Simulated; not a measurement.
In r²SCAN in a plane-wave PAW code, CoNiN2 in the trigonal phase (R-3m; Co on 3b, Ni on 3a, N on 6c) relaxes to a = 2.710 Å, c = 17.126 Å. Co has 6 nearest neighbours from 1.90 Å (octahedral); Ni has 2 nearest neighbours from 1.78 Å (linear). Its formation energy from the elements is 0.43 eV/atom, with no fitted shifts.

Electronic character: metallic (no gap). The magnetic state found is ferromagnetic. The net moment is 0.21 μB per atom.

Bader charges are Co +1.28, Ni +0.61, N -0.94 e.

The start of the workflow was typed in or built on a structure type; neither database checked (COD, Materials Project) lists it. Whether it is the stable phase at ambient conditions was not checked. The cell was relaxed with r²SCAN under the symmetry of its start; its stability against distortions is not shown here. The final state is ferromagnetic, the only order run, not a proven ground state. Its formation energy is positive at this level, so the cell may be metastable or incomplete. Other orbital occupations within this spin state were not tried. No Hubbard U is applied. For itinerant 3d metals, meta-GGAs of the SCAN family and hybrids are commonly reported to give too large moments. The references are the lowest solids computed at this level, not always the standard phases (solids in place of the gases).

Potentials: the later of the program's two PAW sets.
